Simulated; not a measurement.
Question: Free-standing sheets of Ge2H, H-ended (001) 2×1 sheet of 4 planes layer and MnN4Si2, MA2Z4 (octahedral core, outer Z over the far inner Z)-type layer are relaxed with PBE (plane waves, PAW). Aligned at the vacuum level, what band offsets and what type of junction result?

Answer: Ge2H: VBM -4.73, CBM -3.64 eV; MnN4Si2: VBM -5.90, CBM -5.15 eV. Valence offset 1.16 eV (Ge2H higher), conduction offset 1.52 eV (MnN4Si2 lower): type III (broken gap).

Natural alignment of Kohn–Sham levels: no interface dipole, strain or quasiparticle shift.

Spin orders computed, not proven ground states: MnN4Si2, MA2Z4 (octahedral core, outer Z over the far inner Z)-type layer antiferromagnetic. All cells were relaxed under the symmetry of their starts (and spin orders); stability against distortions was not tested throughout. Scalar-relativistic: spin–orbit coupling is off unless named, which matters more the heavier the elements. Constructed layers (a layer type filled with these elements): Ge2H, H-ended (001) 2×1 sheet of 4 planes layer; MnN4Si2, MA2Z4 (octahedral core, outer Z over the far inner Z)-type layer.

Potentials: the later of the program's two PAW sets.
